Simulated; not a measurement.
NbVO5 — quadrupolar parameters

The cell is a computed structure from the Materials Project (it need not be an observed phase), atoms as given.

Space group P4/n:1 (No. 85); a = 6.8776, c = 4.2258 Å.

| site | Wyckoff | site symmetry | x | y | z |
| --- | --- | --- | --- | --- | --- |
| Nb | 2c | 4.. | 0.5000 | 0.0000 | 0.8020 |
| V | 2b | -4.. | 0.5000 | 0.5000 | 0.5000 |
| O5 | 8g | 1 | 0.2907 | 0.4927 | 0.2695 |
| O7 | 2c | 4.. | 0.5000 | 0.0000 | 0.2254 |

One atom of each set is listed.

Level of theory: DFT, PBE, plane waves and PAW, scalar-relativistic, 420 eV cutoff, Γ-centred 4×4×5 k-points, Fermi–Dirac smearing 0.02 eV.

Conventions: |V_zz| ≥ |V_yy| ≥ |V_xx|, η = (V_xx − V_yy)/V_zz, C_Q = eQV_zz/h.

Nb-93: I = 9/2, Q = -320.0 mb; 51V: I = 7/2, Q = -52.00 mb; O-17: I = 5/2, Q = -25.58 mb. Nuclear quadrupole moments: year-2017 set (Pyykkö).

```json
{"site": "Nb", "atoms": "2", "first shell": "5 O at 1.79–2.02 Å", "V_xx, V_yy, V_zz (10²¹ V/m²)": "-0.56, -0.56, 1.13", "η": "0.00", "C_Q (MHz)": "-8.72"}
{"site": "V", "atoms": "2", "first shell": "4 O at 1.74 Å", "V_xx, V_yy, V_zz (10²¹ V/m²)": "-1.20, -1.20, 2.39", "η": "0.00", "C_Q (MHz)": "-3.01"}
{"site": "O5", "atoms": "8", "first shell": "1 V at 1.74 Å, 1 Nb at 2.02 Å, angle 154°", "V_xx, V_yy, V_zz (10²¹ V/m²)": "-1.63, -1.98, 3.61", "η": "0.10", "C_Q (MHz)": "-2.23"}
{"site": "O7", "atoms": "2", "first shell": "1 Nb at 1.79 Å; also 1 Nb at 2.44 Å", "V_xx, V_yy, V_zz (10²¹ V/m²)": "0.25, 0.25, -0.51", "η": "0.00", "C_Q (MHz)": "0.313"}
```

An axis of threefold or higher order runs through Nb, V and O7, so V_zz lies along it and η is zero. At O5 V_zz runs parallel to the line that joins its two neighbours (within 3°).

At this cell the PBE pressure is -5 GPa, so with PBE the cell would shrink if it were relaxed. The entry's cell may itself be off. The largest force is 0.8 eV/Å, so the atoms aren't at the calculated equilibrium and relaxing them would move these values. Without spin–orbit coupling (the program notes it for Nb) the gradients can shift by some per cent, and by up to a factor of two, as the program warns.

Run time: a run of the calculation behind this (14 atoms in its input) took 29 s of wall time on one thread of Arm Neoverse V1. The command was `dft run input.yaml --threads 1 --pin off --max-ram 2560MiB --backend cpu --events-out ev --progress --plain --runs-dir out`. The host was shared, and the program was a development build.
